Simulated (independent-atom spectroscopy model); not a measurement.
## Er₆Al₂Ge₇: ion backscattering

Material: Er₆Al₂Ge₇, density 8.104 g/cm³ (from a DFT-relaxed cell). Simulated ion backscattering from a thin film (Rutherford cross sections with L'Ecuyer screening, mean atomic weights, no energy loss or resonances); ideal resolution, and atoms about as light as the ion give no peak.

Conditions: 1.5 MeV ⁴He ions, scattering angle 165°.

```csv
energy (keV),assignment,relative intensity,kinematic factor,cross section (b/sr)
833,Al,1.2,0.5556,0.385
1208,Ge,26.0,0.8050,2.41
1365,Er,100.0,0.9102,10.8
```

Question: How do the shares of the listed intensity compare with the atomic fractions?

Answer: Er: 78.6 % of the intensity, 40.0 % of the atoms; Ge: 20.5 % of the intensity, 46.7 % of the atoms; Al: 0.9 % of the intensity, 13.3 % of the atoms. The Rutherford cross section grows roughly as Z².
